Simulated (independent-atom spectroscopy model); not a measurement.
**CsVTeO₆: X-ray fluorescence**

Material: CsVTeO₆, density 5.133 g/cm³ (from a DFT-relaxed cell). Calculated with the Sherman equation for a thick sample under monochromatic light: primary fluorescence only, ideal detector. Only a fixed set of main lines is modelled (Kα, Kβ; from Sc Lℓ, Lη, Lα, Lβ1-4,6,15, Lγ1-3; from Gd Mα and Mβ, which are rough), and Siegbahn partners within 80 eV are merged at their weighted mean. Lines under 1 keV or 0.3 % are left out.

Conditions: 20.216 keV photons, incidence 30°, take-off 60° from the surface.

| energy (keV) | assignment | relative intensity | depth (μm) |
| --- | --- | --- | --- |
| 3.335 | Te Lℓ | 1.4 | 3.5 |
| 3.606 | Te Lη | 0.72 | 4.3 |
| 3.768 | Te Lα1,2 | 48.3 | 4.7 |
| 3.795 | Cs Lℓ | 2.9 | 4.8 |
| 4.029 | Te Lβ1 | 32.9 | 5.5 |
| 4.101 | Te Lβ3,4 | 26.4 | 5.8 |
| 4.142 | Cs Lη | 1.5 | 5.9 |
| 4.173 | Te Lβ6 | 0.48 | 6.0 |
| 4.285 | Cs Lα1,2 | 100.0 | 6.4 |
| 4.302 | Te Lβ2,15 | 8.7 | 6.4 |
| 4.572 | Te Lγ1 | 3.6 | 4.5 |
| 4.620 | Cs Lβ1 | 35.1 | 3.8 |
| 4.690 | Cs Lβ3,4 | 24.3 | 3.9 |
| 4.781 | Cs Lβ6 | 0.54 | 4.1 |
| 4.829 | Te Lγ2,3 | 4.0 | 4.2 |
| 4.935 | Cs Lβ2,15 | 10.5 | 4.4 |
| 4.950 | V Kα1,2 | 99.8 | 4.0 |
| 5.281 | Cs Lγ1 | 5.0 | 3.5 |
| 5.427 | V Kβ1,3 | 10.6 | 3.2 |
| 5.549 | Cs Lγ2,3 | 4.2 | 3.0 |

The depth is the 1/e sampling depth of each line in this geometry.

Question: How do the shares of the listed intensity compare with the atomic fractions?

Answer: Cs: 43.7 % of the intensity, 11.1 % of the atoms; Te: 30.1 % of the intensity, 11.1 % of the atoms; V: 26.2 % of the intensity, 11.1 % of the atoms. Excitation, fluorescence yield and absorption in the matrix differ from line to line. No peak is listed for O (not excited, outside the range or under the cut).
